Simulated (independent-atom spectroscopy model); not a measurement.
Calculated: specular X-ray reflectivity by Parratt recursion with Névot-Croce roughness and Henke factors; no beam divergence or background; θ is the grazing angle of incidence, not 2θ. Photon energy 17479.3 eV (λ = 0.7093 Å).

Task: A film of WSe₂ lies on Si (density 2.33 g/cm³, roughness 0.12 nm). What thickness, density and surface roughness give this curve?

```tsv
θ (°)	log₁₀ R
0.08	-0.03
0.11	-0.05
0.14	-0.09
0.17	-0.18
0.2	-0.60
0.23	-1.65
0.26	-1.23
0.29	-1.75
0.32	-2.82
0.35	-2.00
0.38	-2.10
0.41	-2.94
0.44	-3.15
0.47	-2.57
0.5	-2.72
0.53	-3.67
0.56	-3.65
0.59	-3.06
0.62	-3.19
0.65	-4.05
0.68	-4.19
0.71	-3.51
0.74	-3.57
0.77	-4.25
0.8	-4.68
0.83	-3.92
0.86	-3.91
0.89	-4.40
0.92	-4.96
0.95	-4.31
0.98	-4.22
1.01	-4.55
1.04	-5.05
1.07	-4.66
1.1	-4.51
1.13	-4.72
1.16	-5.09
1.19	-4.94
1.22	-4.78
1.25	-4.90
1.28	-5.16
1.31	-5.16
1.34	-5.03
1.37	-5.08
1.4	-5.26
1.43	-5.32
1.46	-5.25
1.49	-5.26
1.52	-5.38
1.55	-5.46
1.58	-5.43
1.61	-5.44
1.64	-5.52
1.67	-5.59
1.7	-5.60
1.73	-5.60
1.76	-5.65
1.79	-5.72
1.82	-5.74
1.85	-5.76
```

Result: The curve was made with thickness 15.9 nm, density 9.1 g/cm³ and roughness 0.54 nm. In a fit the fringe spacing fixes the thickness, the fringe contrast, and the critical angle where the film's is the higher one, the density, and the decay at high angle the roughness. Three successive clear minima on this grid, from 1.28° to 1.55°, give λ/(2Δsin θ) ≈ 15 nm without a refraction correction.
